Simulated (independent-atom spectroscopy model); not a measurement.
Calculated for a thin film: kinematic factor at the mean atomic weight, Rutherford cross section in the laboratory frame with L'Ecuyer screening, area = atoms × cross section. Energy loss, isotope splitting and nuclear resonances are left out, resolution is ideal, and atoms about as light as the ion give no peak. Conditions: 2 MeV ⁴He ions, scattering angle 160°.

Q: Which composition gives this spectrum?

```tsv
energy (keV)	relative intensity
1415	3.4
1728	100.0
1790	26.4
```

In this model the signal per atom, relative to the largest, is 0.130 for the peak at 1415, 0.630 for the peak at 1728, 1.00 for the peak at 1790.

A. Ce₂Sc₂Pd₅
B. Ce₂Sc₃Pd₇
C. Ce₂ScPd₁₂
D. CeScPd₆

A: D. Assignments: 1415 Sc, 1728 Pd, 1790 Ce. Intensity over signal per atom gives Sc 3.4/0.130 ≈ 26, Pd 100.0/0.630 ≈ 160, Ce 26.4/1.00 ≈ 26, in the ratio 1 : 6 : 1.
